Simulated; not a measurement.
Space group Pm-3m (No. 221); a = 2.711 Å, b = 2.711 Å, c = 2.711 Å, α = 90.00°, β = 90.00°, γ = 90.00°

```tsv
atom	site	symmetry	x	y	z
Fe	1a	m-3m	0.0000	0.0000	0.0000
Si	1b	m-3m	0.5000	0.5000	0.5000
```

Problem. How many optical modes are there at Γ, of which symmetry, and which show in IR and Raman spectra?

Solution. Point group m-3m, 2 atoms in the primitive cell, 6 modes. Γ = 2T1u. Acoustic: T1u. IR active: T1u. Raman active: none. Silent: none. (Labels as in phonopy's character tables, standard setting.)

Problem. Which tensor components does the point group allow?

Solution. 
| Item | Value |
|---|---|
| Point group | m-3m |
| Centre of inversion | yes |
| Chiral (Sohncke) group | no |
| Spontaneous polarisation | forbidden |
| Dielectric tensor | 1 independent; non-zero ε11, ε22, ε33 |
| Piezoelectric tensor | all zero |
| Elastic tensor | 3 independent; non-zero C11, C12, C13, C22, C23, C33, C44, C55, C66 |

(Cartesian frame: a along x, b in the xy plane; Voigt indices.)

The structure was relaxed: HSE06, not spin-polarised, no dispersion term. This is a model phase: the elements were set into a structure type, and it need not exist. (spglib and pymatgen; tolerance 0.01 Å.)
